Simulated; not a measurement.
Here is the system:

Ga (hcp (Mg type), space group No. 194), a = 2.9190 Å, b = 2.9190 Å, c = 4.8230 Å, α = 90.00°, β = 90.00°, γ = 120.00°.

This is the PBEsol-relaxed structure.

Task: All from DFT-PBEsol with PAW potentials, unless another level is named. Give the density of states at the Fermi level.

Result: 0.40 states/eV per atom (mean over ±0.08 eV).

Task: What about the gap with spin–orbit coupling?

Result: none (metallic).

Space group P6_3/mmc (hcp (Mg type)). The start of the workflow was typed in or built on a structure type; neither database checked (COD, Materials Project) lists it. It is not the phase usual at ambient conditions (space group No. 64). The PBEsol relaxation kept the symmetry of its start. At this level the phase is mechanically unstable. Axis ratios of metals converge slowly with the k-mesh, so a and c are less sure than the volume. Spin–orbit coupling is left out wherever it is not named.

Potentials: the earlier of the program's two PAW sets. The files were generated under PBE; for other functionals the program regenerates the frozen cores, and for LDA and PBEsol the local potential too.
